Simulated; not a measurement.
Input:

Gd:
```cif
data_Gd2
_chemical_formula_sum 'Gd2'
_space_group_name_H-M_alt 'P 1'
_space_group_IT_number 1
_cell_length_a 3.61903
_cell_length_b 3.61903
_cell_length_c 5.79872
_cell_angle_alpha 90.000
_cell_angle_beta 90.000
_cell_angle_gamma 120.000
loop_
_space_group_symop_operation_xyz
  'x, y, z'
loop_
_atom_site_label
_atom_site_type_symbol
_atom_site_fract_x
_atom_site_fract_y
_atom_site_fract_z
_atom_site_occupancy
Gd1 Gd 0.33333 0.66667 0.50000 1
Gd2 Gd 0.66667 0.33333 0.00000 1
```
The run is spin-polarised.

This is the PBE-relaxed structure.

All from DFT-PBE with PAW potentials, unless another level is named. Predict the magnetic order.

antiferromagnetic.

Space group P6_3/mmc (hcp (Mg type)). Symmetry was held in the PBE relaxation, as lowered by the spin order. Magnetic state: antiferromagnetic, chosen from 5 collinear starts compared on coarse meshes (ties went to the first, and starts can fall back to one state), not a proven ground state. Textbook magnetic order: ferromagnetic. Caveat: open 4f shells can settle in a state that is not the lowest. No Hubbard U is applied. Scalar-relativistic: spin–orbit coupling is off unless named, which matters more the heavier the elements.

Potentials: the later of the program's two PAW sets.
